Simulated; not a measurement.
K2PdF6:
```
K2PdF6
1.0
    5.78256     0.00000     0.00000
   -2.89128     5.00785     0.00000
    0.00000     0.00000     4.74032
K Pd F
2 1 6
Direct
  0.33333   0.66667   0.71494
  0.66667   0.33333   0.28506
  0.00000   0.00000   0.00000
  0.84118   0.15882   0.77947
  0.15882   0.84118   0.22053
  0.84118   0.68235   0.77947
  0.15882   0.31765   0.22053
  0.31765   0.15882   0.77947
  0.68235   0.84118   0.22053
```

Relaxed with HSE06. Special points in fractions of this cell's reciprocal vectors: Γ (0.000, 0.000, 0.000); M (0.500, 0.000, 0.000); K (0.333, 0.333, 0.000); A (0.000, 0.000, 0.500); L (0.500, 0.000, 0.500); H (0.333, 0.333, 0.500).

### Question
List the band energies nearest the valence-band maximum at these points for DFT-HSE06 with PAW potentials.

### Answer
In eV from the valence-band maximum; about four levels below and three above (degenerate sets whole), none deeper than 8.9 eV; points with the same levels are listed once.

```json
[
 {"k": "Γ", "below": "-1.23 -0.46 -0.23 -0.23", "above": "4.93 4.93 8.79"},
 {"k": "M", "below": "-1.31 -0.40 -0.20 -0.04", "above": "4.60 4.94 10.83"},
 {"k": "K", "below": "-1.37 -0.34 -0.12 -0.12", "above": "4.75 4.75 11.45 11.45"},
 {"k": "A", "below": "-1.28 -1.28 -0.37 -0.37 -0.20", "above": "4.90 4.90 11.03"},
 {"k": "L", "below": "-1.28 -0.44 -0.19 0.00", "above": "4.56 4.89 11.86"},
 {"k": "H", "below": "-1.37 -1.37 -0.28 -0.28 0.00", "above": "4.71 4.71 12.29 12.29"}
]
```

Space group P-3m1. The workflow started from a Materials Project entry (that database holds measured and hypothetical structures alike); the Crystallography Open Database files this formula in space group No. 164, but the cells were not matched. Its standing as an ambient phase is unchecked. The cell was relaxed with HSE06 under the symmetry of its start; whether a distortion lowers the energy is not shown. The run is not spin-polarised. The hybrid was solved on a coarse mesh, the path and, where they were found, the r²SCAN edge points; its band edges are the extreme levels among these. Scalar-relativistic: spin–orbit coupling is off unless named, which matters more the heavier the elements.

Potentials: the later of the program's two PAW sets.
